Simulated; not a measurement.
BaTiO₃: frozen-core PAW against all-electron methods

```yaml
crystal:
  lattice:
    - [2.82767, 1.63255, 2.29455]
    - [-2.82767, 1.63255, 2.29455]
    - [0.00000, -3.26511, 2.29455]
  atoms:
    - { symbol: Ba, position: [0.00000, 0.00000, 0.00000] }
    - { symbol: Ti, position: [0.51400, 0.51400, 0.51400] }
    - { symbol: O, position: [0.49160, 0.49160, 0.98150] }
    - { symbol: O, position: [0.49160, 0.98150, 0.49160] }
    - { symbol: O, position: [0.98150, 0.49160, 0.49160] }
```

Atoms are numbered in the order listed.

The cell comes from COD entry 9014756, which wasn't checked; take it as a given geometry. The listed cell was then made from it by scaling, straining or moving an atom.

No spin–orbit coupling, which matters for the heavy atoms here.

Methods: DFT, LDA, PAW with the program's default frozen-core files, scalar-relativistic; DFT, LDA, all-electron PAW with datasets made for the crystal, scalar-relativistic; DFT, LDA, all-electron LAPW, scalar-relativistic.

For PAW: a Γ-centred 9×9×9 k mesh, Fermi–Dirac smearing of 0.05 eV, cutoff 420 eV, no spin polarisation; the PAW files were made with PBE, and the program remakes their frozen cores for this functional. The crystal-made all-electron datasets (AE datasets) take a cutoff of 600 eV at this cell. LAPW targets a basis error of 1 meV/atom. The runs share mesh, smearing and spin set-up. Plane-wave (PAW) pressures include the program's estimate of the Pulay term.

Stress and pressure are positive in compression.

No spin–orbit coupling: at heavy atoms the gradients can be off by tens of per cent for that reason.

| quantity | PAW | AE datasets | LAPW |
| --- | --- | --- | --- |
| pressure (GPa) | -4.50 | -4.37 | -4.37 |
| stress xx (GPa) | -5.20 | -5.06 | -5.06 |
| stress zz (GPa) | -3.11 | -2.99 | -2.99 |
| force on Ba1, z (eV/Å) | 0.119 | 0.119 | 0.119 |
| force on Ti2, z (eV/Å) | -0.025 | -0.050 | -0.050 |
| force on O3, y (eV/Å) | -0.088 | -0.102 | -0.102 |
| field gradient Vzz at Ba1 (10²¹ V/m²) | -0.49 | -0.49 | – |
| field gradient Vzz at Ti2 (10²¹ V/m²) | 1.36 | 1.39 | – |
| field gradient Vzz at O3 (10²¹ V/m²) | 1.79 | 1.70 | – |

PAW's pressure differs from the LAPW value by -0.13 GPa.

Cost: 3 timed runs behind this (inputs of 5 atoms) took 2.7 to 36 s of wall time each, on 2 threads of AMD EPYC 9R45 (Zen 5). Launch command: `dft run input.yaml --threads 2 --pin off --max-ram 8192MiB --backend cpu --events-out ev --progress --plain --runs-dir out`. The hosts were shared with other jobs. The program was a development build.
